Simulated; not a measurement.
## Run, FeSnF6

The input, for the program (plane waves, PAW):

```yaml
crystal:
  lattice:
    - [5.286774, -0.001576, 0.011115]
    - [-2.644752, 4.548548, -0.015675]
    - [-2.633955, 1.506316, 4.73231]
  atoms:
    - { symbol: F, position: [0.461802, 0.996585, 0.27032] }
    - { symbol: F, position: [0.002074, 0.118648, 0.289377] }
    - { symbol: F, position: [0.83253, 0.629809, 0.204899] }
    - { symbol: F, position: [0.616958, 0.071069, 0.768392] }
    - { symbol: F, position: [0.012051, 0.755648, 0.788063] }
    - { symbol: F, position: [0.214404, 0.379521, 0.805073] }
    - { symbol: Fe, position: [0.485104, 0.510118, 0.477039], spin: 4, spin_axis: [-0.46855, 0.26796, 0.84182] }
    - { symbol: Sn, position: [0.988129, 0.005995, 0.003146] }
kpoints:
  mp_grid: { grid: [4, 4, 4], shift: [0.5, 0.5, 0.0] }
magnetization:
  noncollinear: true
  spin_orbit: true
scf:
  occupations: { method: fermi_dirac }
  lower_state_search: "off"
  max_iter: 200
hamiltonian:
  pseudopotentials: { kind: paw_fr }
  xc: pbe
basis:
  ecutwfc: 420
  fft_grid_basis: typed
output:
  forces: true
  stress: true
  eigenvalues: true
  bader: true
  populations: true
  elf: true
  write_potential: true
  volumetric_format: npy
  dos:
    e_range: [-12, 8]
    de: 0.05
    projected: { site_lists: { F: [F], Fe: [Fe], Sn: [Sn] } }
    method: { smearing: { sigma: 0.1, scheme: gaussian } }
checkpoint:
  read: saved_state
```

The run starts from an earlier solution of this cell. Magnetic state (reached from a saved solution, and it need not be the lowest): Fe7 along (-0.39, 0.83, -0.39).

Output (shortened):

```
SCF iter   1: F=—  Δρ=1.65e-2  dr2=2.29e-2  dr2_m=8.04e-2  |M|=4.00e0 ∫|m|=4.05e0 μB mc-row=1.4e-2 uncertified=274
SCF iter   2: F=—  Δρ=1.16e-2  dr2=9.66e-3  dr2_m=3.91e-2  |M|=4.00e0 ∫|m|=4.04e0 μB mc-row=2.7e-3 uncertified=7
SCF iter   3: F=—  Δρ=6.26e-3  dr2=1.58e-3  dr2_m=1.97e-2  |M|=4.00e0 ∫|m|=4.02e0 μB mc-row=0.0e0 uncertified=3
SCF iter   4: F=—  Δρ=4.43e-3  dr2=3.19e-4  dr2_m=1.01e-2  |M|=4.00e0 ∫|m|=4.01e0 μB mc-row=0.0e0 uncertified=1  defer=14
SCF iter   5: F=—  Δρ=3.11e-3  dr2=1.22e-4  dr2_m=5.00e-3  |M|=4.00e0 ∫|m|=4.01e0 μB mc-row=0.0e0  defer=24
SCF iter   6: F=—  Δρ=2.19e-3  dr2=8.80e-5  dr2_m=2.47e-3  |M|=4.00e0 ∫|m|=4.01e0 μB mc-row=0.0e0  defer=24
SCF iter   7: F=—  Δρ=9.29e-5  dr2=8.45e-6  dr2_m=2.17e-6  |M|=4.00e0 ∫|m|=4.01e0 μB mc-row=0.0e0  defer=24
SCF iter   8: F=—  Δρ=8.79e-5  dr2=3.65e-6  dr2_m=1.42e-6  |M|=4.00e0 ∫|m|=4.01e0 μB mc-row=0.0e0  defer=24
SCF iter   9: F=—  Δρ=3.78e-5  dr2=8.74e-7  dr2_m=1.96e-7  |M|=4.00e0 ∫|m|=4.01e0 μB mc-row=0.0e0  defer=24
SCF iter  10: F=—  Δρ=3.06e-5  dr2=5.19e-7  dr2_m=6.42e-8  |M|=4.00e0 ∫|m|=4.01e0 μB mc-row=0.0e0  defer=24
SCF iter  11: F=—  Δρ=1.83e-5  dr2=1.48e-7  dr2_m=5.43e-8  |M|=4.00e0 ∫|m|=4.01e0 μB mc-row=0.0e0  defer=24
SCF iter  12: F=—  Δρ=1.86e-5  dr2=1.62e-7  dr2_m=4.82e-8  |M|=4.00e0 ∫|m|=4.01e0 μB mc-row=0.0e0
SCF iter  13: F=-15354.8434 eV  Δρ=1.51e-5  dr2=9.44e-8  dr2_m=4.38e-8  |M|=4.00e0 ∫|m|=4.01e0 μB mc-row=0.0e0
Magnetization: |M| = 3.9965 μB,  M = (-1.5485, +3.3292, -1.5781) μB
Absolute magnetization: 4.0130 μB (∫|m|, with the PAW one-centre terms)
  site 0: m = (-0.0196, +0.0425, -0.0201) μB, |m| = 0.0509 μB  (R = 0.93 Å)
  site 1: m = (-0.0081, +0.0172, -0.0083) μB, |m| = 0.0207 μB  (R = 0.79 Å)
  site 2: m = (-0.0045, +0.0096, -0.0046) μB, |m| = 0.0115 μB  (R = 0.72 Å)
  site 3: m = (-0.0081, +0.0174, -0.0083) μB, |m| = 0.0209 μB  (R = 0.78 Å)
  site 4: m = (-0.0127, +0.0274, -0.0129) μB, |m| = 0.0329 μB  (R = 0.92 Å)
  site 5: m = (-0.0057, +0.0123, -0.0058) μB, |m| = 0.0147 μB  (R = 0.76 Å)
  site 6: m = (-1.3856, +2.9788, -1.4120) μB, |m| = 3.5759 μB  (R = 0.95 Å)
  site 7: m = (-0.0003, +0.0006, -0.0003) μB, |m| = 0.0008 μB  (R = 0.72 Å)
Free energy (F): -15354.8434 eV
Harris-Foulkes:  -15354.8434 eV  (|F-HF|=4.05e-9)
Internal energy: -15354.7556 eV  (E = F + TS)
E sigma→0 (E₀):  -15354.7995 eV
Entropy (-TS):   -0.0878 eV (-10.973 meV/atom)
Fermi energy:    4.4067 eV
--- Stress (GPa, compression-positive) ---
       -0.5673       6.2942      -4.5472
        6.2942       8.6426      -9.6842
       -4.5471      -9.6846       8.3877
  P = ⅓ Tr σ = 5.4877 GPa (54.877 kbar)
--- Bader charges: 8 sites ---
  site symbol  charge [e]  shift [e]  m_x [muB]  m_y [muB]  m_z [muB]
     0      F     -0.7175     0.0000    -0.0237     0.0513    -0.0243
     1      F     -0.7211     0.0039    -0.0110     0.0233    -0.0112
     2      F     -0.7031     0.0073    -0.0071     0.0151    -0.0072
     3      F     -0.7230     0.0042    -0.0122     0.0262    -0.0124
     4      F     -0.7229     0.0005    -0.0144     0.0310    -0.0146
     5      F     -0.7009     0.0054    -0.0083     0.0177    -0.0083
     6     Fe      1.5515     0.0009    -1.4713     3.1631    -1.4993
     7     Sn      2.7370     0.0222    -0.0008     0.0018    -0.0008
```

Origin: a strained cell with displaced atoms, so it need not be a known compound. Caveats: the SCF threshold is loose for a stress; atoms or cell far from equilibrium.

Cost: the run behind this (8 atoms in its input) needed 1.9 min (wall time) on 4 threads (processor not recorded). The program was a development build.
